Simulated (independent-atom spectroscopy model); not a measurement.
## Angle-resolved photoemission from 7.4 nm Ti on Si

Model calculation of the angle-resolved photoelectron peak ratio of a uniform film on a substrate, with effective attenuation lengths from TPP-2M inelastic mean free paths (nominal band gaps) corrected for elastic scattering by the single-scattering albedo, Dirac-Hartree-Slater cross sections, magic-angle geometry in the dipole approximation. Angles are from the surface normal. Film Ti (4.11 g/cm³) on Si (2.33 g/cm³), photon energy 1486.7 eV, peaks Ti 2p3/2 (film) and Si 2s (substrate).

Attenuation lengths: 1.90 nm for the film peak in the film, 2.38 nm for the substrate peak in the film and 2.75 nm in the substrate.

The ratio is R = R∞·[1 − exp(−d/(L_f cos θ))]/exp(−d/(L_s cos θ)), with L_f and L_s the first two lengths and R∞ = 3.809 the ratio of the bulk signals, which holds the third.

| emission angle (°) | film/substrate ratio |
| --- | --- |
| 0 | 83.9 |
| 10 | 88.1 |
| 20 | 103 |
| 30 | 137 |
| 40 | 220 |
